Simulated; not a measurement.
TiPbO$_{3}$:
Space group P4mm (No. 99); a = b = 3.8588 Å, c = 4.2696 Å, α = β = γ = 90.00°

```csv
atom,site,symmetry,x,y,z
Ti,1b,4mm,0.5000,0.5000,0.5832
Pb,1a,4mm,0.0000,0.0000,0.1235
O,2c,2mm.,0.0000,0.5000,0.4940
O,1b,4mm,0.5000,0.5000,0.9956
```

Relaxed with PBEsol. DFT-PBEsol with PAW potentials gives a gap of 1.71 eV.

Problem. What gap does HSE06 give on the same cell (PAW)?

Solution. 2.94 eV, 1.24 eV more. The hybrid was solved on a coarser mesh and at special points; the gap given is the minimum over both.

Cost on shared cores: the PBEsol run (SCF on a 7×7×7 mesh, then bands and DOS) roughly 100 core-seconds, the HSE06 run (SCF on 4×4×4, then a few points) roughly 120 core-seconds; the tasks are unlike.

The cell was relaxed with PBEsol under the symmetry of its start. The run is not spin-polarised. Scalar-relativistic: spin–orbit coupling is off unless named, which matters more the heavier the elements.

Potentials: the earlier of the program's two PAW sets. The files were generated under PBE; for other functionals the program regenerates the frozen cores, and for LDA and PBEsol the local potential too.
